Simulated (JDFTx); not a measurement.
System: Ir2P(111) (Fm-3m bulk; lattice of mp-2082, not re-optimised at this level), 1x1 cell of 9 atoms in 9 planes (Ir outermost, slab composition Ir6P3), area 13.37 Å² a face, 7.9 Å between the outermost planes in a cell 24.0 Å high; k mesh 6×6×1, Fermi width 0.01 Ha, no spin polarisation. Whether this polymorph is the ambient one wasn't checked.

Profiles through the double layer of this slab, charged, in linear PCM (GLSSA13), water, 2 M NaCl; PBE, GBRV ultrasoft potentials, plane waves to 20/100 Ha, a modified build of JDFTx. z is the height above the outermost atoms, φ the plane-averaged electrostatic potential energy of an electron (zero in the bulk liquid), ρ_b the bound charge of solvent and ions, s the cavity shape function (0 in the solid, 1 in the liquid).

| z (Å) | n (e/Å³) | s | φ (eV) | ρ_b (10⁻³ e/Å³) |
|---|---|---|---|---|
| 0.86 | 0.1957 | 0.00 | -0.805 | -0.01 |
| 1.31 | 0.0517 | 0.00 | -0.554 | 0.00 |
| 1.77 | 0.0154 | 0.01 | -0.114 | 0.82 |
| 2.23 | 0.0048 | 0.21 | 0.010 | 2.09 |
| 2.69 | 0.0016 | 0.78 | 0.011 | 1.65 |
| 3.14 | 0.0005 | 0.99 | 0.009 | 0.59 |
| 3.60 | 0.0002 | 1.00 | 0.007 | 0.20 |
| 4.06 | 0.0001 | 1.00 | 0.006 | 0.07 |
| 4.51 | 0.0000 | 1.00 | 0.005 | 0.03 |
| 4.97 | 0.0000 | 1.00 | 0.004 | 0.01 |
| 5.43 | 0.0000 | 1.00 | 0.003 | 0.01 |
| 5.89 | 0.0000 | 1.00 | 0.003 | 0.00 |
| 6.34 | 0.0000 | 1.00 | 0.002 | 0.00 |
| 6.80 | 0.0000 | 1.00 | 0.002 | 0.00 |
| 7.26 | 0.0000 | 1.00 | 0.001 | 0.00 |
| 7.71 | 0.0000 | 1.00 | 0.001 | 0.00 |

Is the electrode positively or negatively charged, and roughly by how much?

Negatively: σ = -4.0 μC/cm² per face. The liquid's bound charge is of the opposite sign overall, and far from the surface φ decays with the screening length (2.1 Å).
